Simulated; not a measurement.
## Sn3As4 and its competing phases

All numbers below come from DFT PBE, scalar-relativistic, plane waves, PAW. All cells share a 420 eV cutoff and Γ-centred k meshes spaced at most about 0.3 Å⁻¹ (about 0.25 or finer for metals, 2π included). No spin polarisation.

Formation energies are uncorrected and refer to the elements' standard structures at the same level. The references include grey tin.

These are static total energies at zero pressure. In Sn4As3 R-3m an odd number of electrons in the primitive cell allows no gap without spin; a larger cell or a magnetic state could open one. The reference form of As is held partly by dispersion forces, which this level lacks.

The competitors are the elements and 4 reference phases of this chemical system (from databases or known types: Sn3As, Sn3As4, Sn4As3, SnAs), relaxed at the same level; other known phases may be missing.

The candidate was reached from: random cell.

```
Sn As
1.0
     5.67670    0.00000    0.00000
     0.00000    5.67670    0.00000
     0.00000    0.00000    5.67670
Sn As
3 4
Direct
  0.00000 0.50000 0.50000
  0.50000 0.00000 0.50000
  0.50000 0.50000 0.00000
  0.50000 0.00000 0.00000
  0.00000 0.50000 0.00000
  0.00000 0.00000 0.50000
  0.00000 0.00000 0.00000
```

The lowest competing mixture at this composition:

```tsv
phase	space group	source	share of atoms	ΔE_f (eV/atom)
As	-	element	0.2500	-0.0005
Sn4As3	R-3m (No. 166)	COD	0.7500	-0.074
```

The lowest database cell of As (-0.0005) lies slightly below the reference, hence the non-zero entry.

Question: What are the hull's energy here, the candidate's formation energy and its margin?

Answer: The hull lies at -0.056 eV/atom, the weighted sum of the last column. The candidate has 0.165 eV/atom, which is 0.22 eV/atom above it. The candidate matches no cell in the subsets of the Crystallography Open Database and the Materials Project at hand. A phase this far over the hull is unlikely to be made.
